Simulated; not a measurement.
# How far is this TiW2C3 from the hull?

Method: DFT PBE, scalar-relativistic, plane waves, PAW. All cells share a 420 eV cutoff and Γ-centred k meshes spaced at most about 0.3 Å⁻¹ (about 0.25 or finer for metals, 2π included). No spin polarisation.

Formation energies are uncorrected and refer to the elements' standard structures at the same level.

All energies are static (0 K, no zero-point motion). These runs have no spin–orbit coupling, which can matter for W. The reference form of C is held partly by dispersion forces, which this level lacks.

The competitors are the elements and 7 reference phases of this chemical system (from databases or known types: Ti2C, Ti3C2, Ti8C5, TiC, TiW, W2C, WC), relaxed at the same level; other known phases may be missing.

The candidate was reached from: Ti and W ordered on tungsten carbide sites.

```yaml
crystal:
  lattice:
    - [2.54932, 1.47185, 2.81003]
    - [-2.54932, 1.47185, 2.81003]
    - [0.00000, -2.94371, 2.81003]
  atoms:
    - { symbol: Ti, position: [0.50000, 0.50000, 0.50000] }
    - { symbol: W, position: [0.83208, 0.83208, 0.83208] }
    - { symbol: W, position: [0.16792, 0.16792, 0.16792] }
    - { symbol: C, position: [0.32776, 0.67224, 0.00000] }
    - { symbol: C, position: [0.67224, 0.00000, 0.32776] }
    - { symbol: C, position: [0.00000, 0.32776, 0.67224] }
```

Q: Is it stable, and against what?

A: Not stable. Its formation energy is -0.086 eV/atom. The lowest competing mixture at this composition is this:

```csv
phase,space group,source,share of atoms,ΔE_f (eV/atom)
TiC,Fm-3m (No. 225),textbook type,0.3333,-0.831
WC,P-6m2 (No. 187),Materials Project,0.6667,-0.145
```

The mixture lies at -0.374 eV/atom, and the candidate lies 0.29 eV/atom above it. The candidate matches no cell in the subsets of the Crystallography Open Database and the Materials Project at hand. A phase this far over the hull is unlikely to be made.
